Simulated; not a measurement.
**How far is this GaSb3 from the hull?**

Theory: DFT PBE, scalar-relativistic, plane waves, PAW. All cells share a 420 eV cutoff and Γ-centred k meshes spaced about 0.3 Å⁻¹ or finer (0.25 for metals, 2π included). No spin polarisation.

Energies over the elements count from the elements' standard structures at the same level, with no fitted energy shifts.

These are static total energies at zero pressure. These runs have no spin–orbit coupling, which can matter for Sb.

The competitors are the elements and 3 reference phases of this chemical system (from databases or known types: Ga3Sb, GaSb, GaSb3), relaxed at the same level; other known phases may be missing.

The candidate was reached from: a cell proposed by chemical analogy.

```cif
data_structure
_symmetry_space_group_name_H-M 'P 1'
_symmetry_Int_Tables_number 1
_cell_length_a 4.3973
_cell_length_b 4.3973
_cell_length_c 14.8156
_cell_angle_alpha 90.000
_cell_angle_beta 90.000
_cell_angle_gamma 120.000
_cell_volume 248.09
loop_
_atom_site_label
_atom_site_type_symbol
_atom_site_fract_x
_atom_site_fract_y
_atom_site_fract_z
_atom_site_occupancy
Ga1 Ga 0.33333 0.66667 0.06492 1
Ga2 Ga 0.66667 0.33333 0.30755 1
Sb1 Sb 0.00000 0.00000 0.99967 1
Sb2 Sb 0.33333 0.66667 0.24912 1
Sb3 Sb 0.66667 0.33333 0.49265 1
Sb4 Sb 0.00000 0.00000 0.59276 1
Sb5 Sb 0.33333 0.66667 0.74034 1
Sb6 Sb 0.66667 0.33333 0.84400 1
```

The lowest competing mixture at this composition:

| phase | space group | source | share of atoms | ΔE_f (eV/atom) |
| --- | --- | --- | --- | --- |
| Sb | - | element | 0.5000 | -0.0015 |
| GaSb | F-43m (No. 216) | COD | 0.5000 | -0.166 |

The lowest database cell of Sb (-0.0015) lies slightly below the reference, hence the non-zero entry.

Q: What are the hull's energy here, the candidate's formation energy and its margin?

A: The hull lies at -0.084 eV/atom, the weighted sum of the last column. The candidate has -0.021 eV/atom, which is 63 meV/atom above it. The candidate matches no cell in the subsets of the Crystallography Open Database and the Materials Project at hand. It is metastable at best. Phonons aren't part of this comparison. It holds Sb–Sb nets (shortest 2.94 Å).
